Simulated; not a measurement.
**Which starts lead to the lowest Ge4BC3 cell?**

The calculation used DFT PBE, scalar-relativistic, plane waves, PAW. Each cell gets a short relaxation within its symmetry: 420 eV, a coarse mesh through Γ, smearing of 0.2 eV, at most 16 steps to 0.08 eV/Å and 0.8 GPa. No spin polarisation. Energies are free energies per atom, good to about 0.1 eV/atom between metallic cells, end volumes are rough, and groups of ends are read at 0.1 Å.

The candidates are structure types from databases with the species swapped, cells proposed by chemical analogy and random cells on Wyckoff sites, with guessed sizes.

| # | made from | sites | V start (Å³/atom) |
| --- | --- | --- | --- |
| 1 | KCd4P3 cell (R-3m) | Ge 6c, 6c; B 3b; C 6c, 3a | 15.8 |
| 2 | random sites (Im-3m) | Ge 8c; B 2a; C 6b | 18.0 |
| 3 | Si3NiP4 cell (I-42m) | Ge 8i; B 2a; C 2b, 4d | 15.6 |
| 4 | random sites (P6/mmm) | Ge 4h; B 1a; C 2e, 1b | 18.7 |
| 5 | random sites (P6/mmm) | Ge 2d, 2c; B 1b; C 3g | 17.0 |
| 6 | proposed by analogy (I-42m) | Ge 8i; B 2a; C 2b, 4d | 14.7 |
| 7 | random sites (Pm-3m) | Ge 3c, 1a; B 1b; C 3d | 17.8 |
| 8 | proposed by analogy (P3m1) | Ge 1a, 1c, 1a, 1b; B 1a; C 1a, 1c, 1b | 14.7 |
| 9 | random sites (Immm) | Ge 8m; B 2a; C 4g, 2b | 18.4 |
| 10 | EuCu4P3 cell (P4/mmm) | Ge 4i; B 1b; C 1a, 2h | 13.3 |
| 11 | Zr4CN3 cell (R-3m) | Ge 6c, 6c; B 3a; C 6c, 3b | 13.7 |
| 12 | Nb4CoPt3 cell (Pmm2) | Ge 1b, 1b, 1a, 1a; B 1d; C 1d, 1c, 1c | 16.2 |
| 13 | K3SbS4 cell (I-43m) | Ge 8c; B 2a; C 6b | 15.4 |
| 14 | random sites (P-6m2) | Ge 3k, 1b; B 1a; C 2i, 1c | 16.7 |
| 15 | Ho4Si3Ge cell (Pmm2) | Ge 1a, 1b, 1d, 1c; B 1a; C 1b, 1d, 1c | 16.1 |
| 16 | random sites (Cmmm) | Ge 8n; B 2c; C 4j, 2d | 18.4 |
| 17 | random sites (I4/mmm) | Ge 4d, 4c; B 2a; C 4e, 2b | 18.9 |
| 18 | random sites (P6/mmm) | Ge 4h; B 1b; C 2d, 1a | 17.4 |
| 19 | random sites (Pm-3m) | Ge 1b, 3c; B 1a; C 3d | 15.7 |
| 20 | random sites (I4/mmm) | Ge 8j; B 2a; C 4c, 2b | 14.9 |
| 21 | proposed by analogy (Pmn2_1) | Ge 4b, 2a, 2a; B 2a; C 2a, 4b | 14.6 |
| 22 | proposed by analogy (P6/mmm) | Ge 2e, 6i; B 2c; C 6l | 14.7 |
| 23 | AlCr3B4 cell (Pmmm) | Ge 2t, 2s; B 1h; C 2q, 1e | 13.4 |
| 24 | random sites (F-43m) | Ge 16e; B 4a; C 4b, 4d, 4c | 16.6 |
| 25 | random sites (P-6m2) | Ge 3k, 1b; B 1f; C 3j | 17.3 |
| 26 | Ti3MoAs4 cell (P-3m1) | Ge 2d, 2d; B 1a; C 1b, 2c | 13.6 |
| 27 | random sites (Amm2) | Ge 8f; B 2a; C 2a, 4d | 15.6 |
| 28 | In3SnAu4 cell (Pmm2) | Ge 1d, 1b, 1a, 1c; B 1d; C 1b, 1a, 1c | 14.2 |
| 29 | random sites (P4/mmm) | Ge 4l; B 1a; C 1b, 2f | 18.1 |
| 30 | Al3GaN4 cell (P-43m) | Ge 4e; B 1a; C 3c | 12.5 |
| 31 | random sites (F-43m) | Ge 16e; B 4d; C 4c, 4a, 4b | 15.8 |
| 32 | Cs3LiCl4 cell (Amm2) | Ge 2b, 4c, 2a; B 2a; C 4c, 2b | 15.7 |
| 33 | NbCu3S4 cell (P-43m) | Ge 4e; B 1a; C 3d | 17.2 |
| 34 | proposed by analogy (P-43m) | Ge 4e; B 1a; C 3c | 14.7 |
| 35 | random sites (Pmmm) | Ge 1h, 2j, 1a; B 1d; C 2s, 1b | 17.7 |
| 36 | random sites (Pm-3m) | Ge 3d, 1a; B 1b; C 3c | 15.7 |
| 37 | random sites (P4mm) | Ge 4f; B 1b; C 1a, 1b, 1a | 18.0 |

Q: Rank the ends, and say which starts fall together.

A: The lowest end has space group P6/mmm (No. 191) and 14.3 Å³/atom; only candidate 22 reaches it. The lowest start before relaxing, candidate 30, ends close behind. 4 other ends lie within 0.1 eV/atom of it, so the top isn't resolved yet.

| # | E start (eV/atom) | E end (eV/atom) | end group | V end (Å³/atom) | finished | same end as |
| --- | --- | --- | --- | --- | --- | --- |
| 22 | 0.13 | 0.00 | P6/mmm | 14.3 | yes | - |
| 8 | 0.18 | 0.04 | P3m1 | 12.7 | yes | - |
| 6 | 0.18 | 0.07 | I-42m | 12.8 | yes | - |
| 3 | 0.33 | 0.07 | I-42m | 12.8 | yes | 6 |
| 21 | 0.19 | 0.07 | Pmn2_1 | 12.8 | yes | - |
| 30 | 0.09 | 0.08 | P-43m | 12.7 | yes | - |
| 34 | 0.19 | 0.08 | P-43m | 12.8 | yes | 30 |
| 15 | 1.56 | 0.25 | Pmm2 | 13.8 | stopped early | - |
| 27 | 2.71 | 0.27 | Cmmm | 16.7 | yes | - |
| 26 | 1.13 | 0.30 | P-3m1 | 14.7 | stopped early | - |
| 4 | 1.00 | 0.34 | P6/mmm | 14.9 | yes | - |
| 16 | 2.75 | 0.50 | Cmmm | 18.8 | yes | - |
| 9 | 1.60 | 0.50 | Immm | 15.3 | stopped early | - |
| 35 | 2.97 | 0.63 | Pmmm | 23.0 | stopped early | - |
| 12 | 1.93 | 0.66 | Pmm2 | 12.1 | stopped early | - |
| 1 | 1.45 | 0.69 | R-3m | 12.3 | yes | - |
| 7 | 1.55 | 0.71 | Pm-3m | 10.9 | yes | - |
| 11 | 0.97 | 0.75 | R-3m | 11.1 | yes | - |
| 33 | 1.04 | 0.85 | P-43m | 12.7 | yes | - |
| 32 | 1.79 | 0.86 | Amm2 | 12.0 | yes | - |
| 17 | 2.34 | 0.94 | I4/mmm | 12.3 | yes | - |
| 28 | 1.59 | 0.95 | Pmm2 | 13.0 | yes | - |
| 10 | 1.69 | 0.96 | P4/mmm | 12.1 | yes | - |
| 37 | 2.97 | 0.99 | P4mm | 21.5 | yes | - |
| 23 | 3.24 | 1.15 | Pmmm | 12.4 | stopped early | - |
| 29 | 6.89 | 1.15 | P4/mmm | 26.8 | stopped early | - |
| 20 | 3.01 | 1.25 | I4/mmm | 13.3 | stopped early | - |
| 14 | 3.29 | 1.35 | P-6m2 | 18.1 | stopped early | - |
| 36 | 1.63 | 1.41 | Pm-3m | 12.3 | yes | - |
| 19 | 1.64 | 1.41 | Pm-3m | 12.3 | yes | 36 |
| 13 | 1.74 | 1.46 | I-43m | 12.3 | yes | - |
| 2 | 2.03 | 1.51 | Im-3m | 11.8 | yes | - |
| 25 | 6.08 | 1.53 | P-6m2 | 20.9 | yes | - |
| 18 | 2.05 | 1.69 | P6/mmm | 14.0 | yes | - |
| 5 | 3.51 | 1.92 | P6/mmm | 23.1 | yes | - |
| 31 | 3.96 | 2.37 | F-43m | 22.1 | yes | - |
| 24 | 4.81 | 2.37 | F-43m | 21.8 | yes | 31 |

Energies count from the lowest end; groups are read at 0.1 Å. Cells stopped early, at the step cap or the time limit, are upper bounds. Ends are matched loosely, so a merged end can be a slightly distorted copy, and ends listed apart can be strained forms of one structure.

No dispersion correction is applied, so the spacing and binding between layers, chains or molecules are poorly described (P6/mmm), and this can change margins and order among such cells. The runs shown took about 55 CPU minutes on AMD EPYC 7R43 64-Core Processor (Zen 3), a shared host. Some candidate types were left out of the draw beforehand, so a known form may be missing.
